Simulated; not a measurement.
HfS$_{2}$ (CdI2 type, P-3m1), plane-wave PAW r²SCAN+D4, all energies at zero smearing, with the estimated change up to a 700 eV cutoff added, with one set of potentials and settings (totals compare only within such a set). Cell of 3 atoms (1 Hf, 2 S): -17550.397 eV.

```json
[
 {"element": "Hf", "reference phase": "P6_3/mmc, 2 atoms in the cell", "E (eV/atom)": "-15733.1270"},
 {"element": "S", "reference phase": "P2/c, 32 atoms in the cell", "E (eV/atom)": "-905.9104"}
]
```

Formation energy per atom, worked out: (-17550.397 − 1×(-15733.1270) − 2×(-905.9104))/3 = -1.816 eV/atom (-175 kJ per mol of atoms), at 0 K, without zero-point energy or fitted corrections.

The cell was relaxed with r²SCAN+D4 under the symmetry of its start. No spin polarisation was allowed. The references are the lowest solids computed at this level, not always the standard phases. Spin–orbit coupling is left out wherever it is not named.

Potentials: the later of the program's two PAW sets.
